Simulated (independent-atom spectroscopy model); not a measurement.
X-ray reflectivity of SiO₂ / GaAs

Simulated: specular X-ray reflectivity by Parratt recursion with Névot-Croce roughness and Henke factors; no beam divergence or background; θ is the grazing angle of incidence, not 2θ. Photon energy 6930.3 eV; layers from the top.

| layer | density (g/cm³) | thickness (nm) | roughness of its top (nm) |
| --- | --- | --- | --- |
| SiO₂ | 2.05 | 3.61 | 0.69 |
| GaAs | 5.32 | substrate | 0.21 |

| θ (°) | log₁₀ R |
| --- | --- |
| 0.1 | -0.01 |
| 0.15 | -0.01 |
| 0.2 | -0.02 |
| 0.25 | -0.03 |
| 0.3 | -0.05 |
| 0.35 | -0.13 |
| 0.4 | -0.95 |
| 0.45 | -1.47 |
| 0.5 | -1.89 |
| 0.55 | -2.28 |
| 0.6 | -2.66 |
| 0.65 | -3.04 |
| 0.7 | -3.40 |
| 0.75 | -3.66 |
| 0.8 | -3.74 |
| 0.85 | -3.68 |
| 0.9 | -3.61 |
| 0.95 | -3.56 |
| 1 | -3.53 |
| 1.05 | -3.51 |
| 1.1 | -3.52 |
| 1.15 | -3.54 |
| 1.2 | -3.57 |
| 1.25 | -3.61 |
| 1.3 | -3.66 |
| 1.35 | -3.72 |
| 1.4 | -3.79 |
| 1.45 | -3.86 |
| 1.5 | -3.94 |
| 1.55 | -4.03 |
| 1.6 | -4.13 |
| 1.65 | -4.23 |
| 1.7 | -4.33 |
| 1.75 | -4.44 |
| 1.8 | -4.55 |
| 1.85 | -4.66 |
| 1.9 | -4.76 |
| 1.95 | -4.86 |
| 2 | -4.95 |
| 2.05 | -5.02 |
| 2.1 | -5.07 |
| 2.15 | -5.11 |
| 2.2 | -5.14 |
| 2.25 | -5.16 |
| 2.3 | -5.18 |
| 2.35 | -5.20 |
| 2.4 | -5.21 |
| 2.45 | -5.23 |
| 2.5 | -5.25 |
| 2.55 | -5.27 |

The reflectivity stays below one half from 0.4° on. Away from its ends the grid shows 1 minimum deeper than 0.02 in log₁₀ R, and log₁₀ R is -5.3 at 2.55°.
